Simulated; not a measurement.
CuI:
```cif
data_Cu2I2
_chemical_formula_sum 'Cu2 I2'
_space_group_name_H-M_alt 'P 1'
_space_group_IT_number 1
_cell_length_a 4.13091
_cell_length_b 4.13091
_cell_length_c 6.81136
_cell_angle_alpha 90.000
_cell_angle_beta 90.000
_cell_angle_gamma 120.000
loop_
_space_group_symop_operation_xyz
  'x, y, z'
loop_
_atom_site_label
_atom_site_type_symbol
_atom_site_fract_x
_atom_site_fract_y
_atom_site_fract_z
_atom_site_occupancy
Cu1 Cu 0.66667 0.33333 0.87361 1
Cu2 Cu 0.33333 0.66667 0.37361 1
I1 I 0.66667 0.33333 0.50139 1
I2 I 0.33333 0.66667 0.00139 1
```

Relaxed with LDA.

**Question.** Decompose the optical modes at the zone centre into irreducible representations, and say which are infrared and Raman allowed.

**Answer.** Point group 6mm: Γ_opt = A1 + 2B1 + E1 + 2E2. Infrared: A1, E1. Raman: A1, E1, E2.

**Question.** Assign frequencies (DFPT, DFT-LDA with PAW potentials; without the LO–TO term).

**Answer.** E2 38, B1 122, E2 158, E1 158, A1 159, B1 164 cm⁻¹.

Subscripts of B labels follow the axes of the standard setting.

Space group P6_3mc (wurtzite). The workflow started from a Materials Project entry (that database holds measured and hypothetical structures alike); the Crystallography Open Database files this formula in space group No. 186, but the cells were not matched. It is not the phase usual at ambient conditions (space group No. 216). Symmetry was held in the LDA relaxation; phonons on a q-mesh show no instability. No spin polarisation was allowed. Spin–orbit coupling is left out wherever it is not named.

Potentials: the later of the program's two PAW sets.
